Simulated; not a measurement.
## Data sheet: AlPd$_{3}$N (DFT)

AlPd3N:
Space group Pm-3m (No. 221); a = 4.0767 Å, b = 4.0767 Å, c = 4.0767 Å, α = 90.00°, β = 90.00°, γ = 90.00°

| atom | site | symmetry | x | y | z |
|---|---|---|---|---|---|
| Al | 1a | m-3m | 0.0000 | 0.0000 | 0.0000 |
| Pd | 3c | 4/mm.m | 0.0000 | 0.5000 | 0.5000 |
| N | 1b | m-3m | 0.5000 | 0.5000 | 0.5000 |

Space group Pm-3m (No. 221), anti-perovskite; conventional cell a = b = c = 4.0767 Å, α = β = γ = 90.00°.

Method: DFT-PBEsol with PAW potentials. Structure relaxed to zero pressure with the same functional. Other levels are named where they apply.

**Cell and energy**

| Quantity | Result |
|---|---|
| Volume per atom | 13.55 Å³ |
| Density | 8.83 g/cm³ |
| Formation energy from the elements (no fitted shifts) | -3.8 kJ/mol of atoms |

**Electronic structure**

| Item | Value |
|---|---|
| Electronic character | metallic (no gap) |
| Density of states at the Fermi level | 0.26 states/eV per atom (mean over ±0.08 eV) |
| Gap with spin–orbit coupling | none (metallic) |

**Mechanics**

| Property | Result |
|---|---|
| Bulk modulus (Birch–Murnaghan fit) | 193 GPa |
| Pressure derivative B′ | 5.0 |
| Elastic constants (relaxed ions, GPa) | C11 = 312, C12 = 134, C44 = 30.0 |
| Mechanical stability | stable (all eigenvalues of C positive) |
| Hill bulk and shear moduli | 194 and 47.1 GPa |
| Young's modulus | 131 GPa |
| Poisson's ratio | 0.39 |
| Debye temperature from the elastic constants | 326 K |

**Phonons**

| Item | Value |
|---|---|
| Highest zone-centre frequency | 538 cm^-1 |
| Zone-centre stability | unstable, softest mode 64i cm⁻¹ |

The start of the workflow was typed in or built on a structure type; neither database checked (COD, Materials Project) lists it. Its standing as an ambient phase is unchecked. The PBEsol relaxation kept the symmetry of its start. No spin polarisation was allowed. As this level gives no gap, shear constants depend on the k-mesh and smearing (Fermi–Dirac, 0.1 eV here). As this level gives no gap, phonon frequencies hold no LO–TO term and depend on the k-mesh and smearing (Fermi–Dirac, 0.1 eV here). The references are the lowest solids computed at this level, not always the standard phases (solids in place of the gases). Spin–orbit coupling is left out wherever it is not named.

Potentials: the later of the program's two PAW sets.
